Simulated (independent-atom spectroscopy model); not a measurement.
## Li₄Cr₃Co₃Ni₂O₁₆: ion backscattering

Material: Li₄Cr₃Co₃Ni₂O₁₆, density 4.437 g/cm³ (from a DFT-relaxed cell). Calculated for a thin film: kinematic factor at the mean atomic weight, Rutherford cross section in the laboratory frame with L'Ecuyer screening, area = atoms × cross section. Energy loss, isotope splitting and nuclear resonances are left out, resolution is ideal, and atoms about as light as the ion give no peak.

Conditions: 2 MeV ⁴He ions, scattering angle 120°.

```tsv
energy (keV)	assignment	relative intensity	kinematic factor	cross section (b/sr)
269	Li	1.0	0.1344	0.0128
927	O	43.9	0.4635	0.137
1587	Cr	78.9	0.7934	1.31
1629	Ni	71.7	0.8147	1.79
1631	Co	100.0	0.8154	1.66
```
